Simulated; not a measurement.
Starting cell, Mg2Si (antifluorite type, space group Fm-3m):

```xyz
3
Lattice="0.0000 3.1627 3.1627 3.1627 0.0000 3.1627 3.1627 3.1627 0.0000" Properties=species:S:1:pos:R:3 pbc="T T T"
Si     0.0000     0.0000     0.0000
Mg     1.5814     1.5814     1.5814
Mg     4.7441     4.7441     4.7441
```

Scan: atom 2 (Mg, nearest neighbour Si at 2.739 Å; its periodic images, 4.5 Å or more away, move with it) is displaced towards the nearest neighbour, direction (-0.577, 0.577, 0.577) in Cartesian axes, by s. The other atoms stay.

Method: PBEsol (plane waves to 420 eV, PAW, scalar-relativistic). k mesh 10×10×10 (Γ-centred), Fermi-Dirac smearing 0.05 eV. Energies are smeared free energies. As the smearing reaches across the gap at some points, energies and forces of such displacements shift with the k mesh and the smearing. Mg2Si was relaxed with its symmetry unable to fall. The PAW data are the program's earlier set. ΔE is measured from the undisplaced structure.

Successive frames, forces in eV/Å:

```csv
frame,ΔE (eV/cell),F on Si1,F on Mg2,F on Mg3
s = -0.656 Å,0.571,"(0.214, -0.214, -0.214)","(-0.755, 0.755, 0.755)","(0.541, -0.541, -0.541)"
s = -0.492 Å,0.363,"(0.257, -0.257, -0.257)","(-0.697, 0.697, 0.697)","(0.440, -0.440, -0.440)"
s = -0.328 Å,0.182,"(0.253, -0.253, -0.253)","(-0.563, 0.563, 0.563)","(0.310, -0.310, -0.310)"
```

Question: What are the energy and the forces in the next frame, s = -0.164 Å?

Answer: ΔE (eV/cell) = 0.051.

```
atom      Fx      Fy      Fz
----  ------  ------  ------
Si1    0.179  -0.179  -0.179
Mg2   -0.339   0.339   0.339
Mg3    0.160  -0.160  -0.160
```

(For displaced atoms, the force is minus the slope of the energy, and its curvature is a force constant, which sets phonon frequencies.)
